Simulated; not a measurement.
A starting guess for Hf6O:

```xyz
7
Lattice="5.5700 0.0000 0.0000 -2.7850 4.8238 0.0000 0.0000 0.0000 5.0946" Properties=species:S:1:pos:R:3 pbc="T T T"
Hf    -0.9271     1.6058     1.2852
Hf     0.9271     1.6058     3.8094
Hf     1.8579     3.2180     1.2852
Hf    -1.8579     3.2180     3.8094
Hf     1.8542     0.0000     1.2852
Hf     3.7158     0.0000     3.8094
O      0.0000     0.0000     0.0000
```

**Question.** What pressure and largest force component does the unnamed program at the PBEsol level (PAW) find here?

**Answer.** -3.9 GPa and 0.17 eV/Å.

**Question.** Cell and atoms are relaxed under the start's symmetry. What changes?

**Answer.** The volume shrinks by 3.1 % and the energy changes by -9 meV/atom; space group P-31m. Structure at the end of this first relaxation, on a coarse k-mesh:
```xyz
7
Lattice="5.5054 0.0000 0.0000 -2.7527 4.7678 0.0000 0.0000 0.0000 5.0557" Properties=species:S:1:pos:R:3 pbc="T T T"
Hf    -0.9183     1.5906     1.2930
Hf     0.9183     1.5906     3.7627
Hf     1.8344     3.1772     1.2930
Hf    -1.8344     3.1772     3.7627
Hf     1.8367     0.0000     1.2930
Hf     3.6688     0.0000     3.7627
O      0.0000     0.0000     0.0000
```

The start of the workflow was typed in or built on a structure type; neither database checked (COD, Materials Project) lists it. Its standing as an ambient phase is unchecked. The cell was relaxed with PBEsol under the symmetry of its start; its stability against distortions is not shown here. The run is not spin-polarised. Spin–orbit coupling is left out wherever it is not named.

Potentials: the earlier of the program's two PAW sets. The files were generated under PBE; for other functionals the program regenerates the frozen cores, and for LDA and PBEsol the local potential too.
